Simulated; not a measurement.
Generalised stacking fault of NbN (rock salt) on the {110} plane. The cell below holds the perfect crystal with the plane normal along z; tilting its third vector by the shift puts one fault into each cell, between planes 1.56 Å apart, at fixed cell height.

```xyz
6
Lattice="3.1262 0.0000 0.0000 0.0000 4.4212 0.0000 1.5631 2.2106 4.6894" Properties=species:S:1:pos:R:3 pbc="T T T"
N      1.3026     1.8422     3.9078
N      1.3026     1.8422     0.7816
N      2.8657     4.0527     2.3447
Nb     1.3026     4.0527     3.9078
Nb     1.3026     4.0527     0.7816
Nb     2.8657     1.8422     2.3447
```

In-plane vectors a = (3.126, 0.000) Å, b = (0.000, 4.421) Å, area 13.82 Å². The shift is s times the vector a (length 3.126 Å), so s = 1 restores the start. Atoms relax along the normal only. γ = [E(shift) − E(0)] / area.

Level of theory: PBE (plane waves to 420 eV, PAW, scalar-relativistic). k mesh 13×13×13 (Γ-centred), Fermi-Dirac smearing 0.05 eV. Energies are extrapolated to zero smearing. Some relaxations began with atoms very close together and may have settled on another branch. With partly filled bands, the k mesh leaves noise in γ, roughly 0.02 J/m² as judged from a few cases. Faults lie only 4.7 Å apart, and holding the cell height raises γ above its relaxed value. NbN is run without spin polarisation. NbN was relaxed with its symmetry unable to fall. The PAW data are the program's earlier set. This is a high-temperature form of NbN. γ is measured from zero shift. The last digit holds for this mesh only.

```csv
s,γ (J/m²)
0.000,0.00
0.083,0.38
0.167,1.07
0.250,1.64
0.333,1.99
0.417,2.15
0.500,withheld
0.583,2.15
0.667,1.99
0.750,1.64
0.833,1.07
0.917,0.38
```

**Question.** Fit a Fourier form (three harmonics of 1 − cos and sin) to the given rows and predict γ at s = 0.500.

**Answer.** Least squares on the 11 given rows: γ = (1.044)·[1 − cos(2πs)] + (0.270)·[1 − cos(4πs)] + (0.073)·[1 − cos(6πs)], in J/m²; root-mean-square residual 0.018 J/m². At 0.500 the fit gives 2.23 J/m²; the calculation gives 2.19 J/m², so the interpolation is off by 0.04 (+1.8 %). 

(The slope of γ gives the shear force per area between the displaced halves; near zero shift its curvature is an elastic stiffness.)
